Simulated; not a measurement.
Mg2NF:
```yaml
crystal:
  lattice:
    - [-2.09351, 2.09351, 5.01360]
    - [2.09351, -2.09351, 5.01360]
    - [2.09351, 2.09351, -5.01360]
  atoms:
    - { symbol: Mg, position: [0.21326, 0.21326, 0.00000] }
    - { symbol: Mg, position: [0.96326, 0.46326, 0.50000] }
    - { symbol: Mg, position: [0.53674, 0.03674, 0.50000] }
    - { symbol: Mg, position: [0.78674, 0.78674, 0.00000] }
    - { symbol: N, position: [0.00000, 0.00000, 0.00000] }
    - { symbol: N, position: [0.75000, 0.25000, 0.50000] }
    - { symbol: F, position: [0.50000, 0.50000, 0.00000] }
    - { symbol: F, position: [0.25000, 0.75000, 0.50000] }
```

Relaxed with PBEsol. Independent-particle spectrum: no excitons, no local fields, no scissors shift; 0.1 eV broadening; ε₁ of the summed bands alone.

Q: Tabulate the dielectric function from the unnamed program at the PBEsol level (PAW).

A: 

```
E (eV)  ε₁ xx  ε₂ xx  ε₁ zz  ε₂ zz
------  -----  -----  -----  -----
0.0      3.81   0.00   3.99   0.00
0.5      3.82   0.00   4.02   0.00
1.0      3.88   0.00   4.09   0.00
1.5      3.97   0.00   4.24   0.00
2.0      4.14   0.00   4.57   0.00
2.5      4.46   0.01   4.98   0.87
3.0      5.16   0.66   4.54   1.14
3.5      4.82   1.26   4.42   1.14
4.0      4.59   1.54   4.53   1.12
4.5      4.46   1.71   4.94   1.20
5.0      4.46   1.85   5.88   1.69
5.5      4.36   2.09   3.71   5.32
6.0      5.64   2.33   4.73   3.99
6.5      2.68   5.16   2.86   3.57
7.0      3.33   3.82   3.72   4.78
7.5      1.93   4.20   2.80   5.08
8.0      2.09   3.31   1.13   3.62
8.5      1.47   3.10   0.98   3.84
9.0      2.18   2.88   1.01   2.68
9.5      1.48   3.56   1.27   2.54
10.0     1.03   3.56   1.80   2.28
10.5     0.78   3.70   0.62   4.63
11.0     0.72   2.76  -0.15   3.03
11.5    -0.49   3.33  -0.36   2.10
12.0    -0.53   2.08   0.09   1.98
```

Q: From ε at 3.7 eV (xx: 4.71 + 1.40i), find n, k, the normal reflectivity and the absorption coefficient.

A: n = 2.19, k = 0.319, R = 15 %, α = 2kE/ħc = 120000 cm⁻¹.

With all bands, ε∞ without local fields is 3.93 (xx = yy), 4.14 (zz). DFPT, with local fields, gives 3.71 (xx = yy), 3.96 (zz).

Space group I4_1/amd. The workflow started from a Materials Project entry (that database holds measured and hypothetical structures alike); the Crystallography Open Database files this formula in space group No. 141, but the cells were not matched. Its standing as an ambient phase is unchecked. Symmetry was held in the PBEsol relaxation; its stability against distortions is not shown here.

Potentials: the later of the program's two PAW sets.
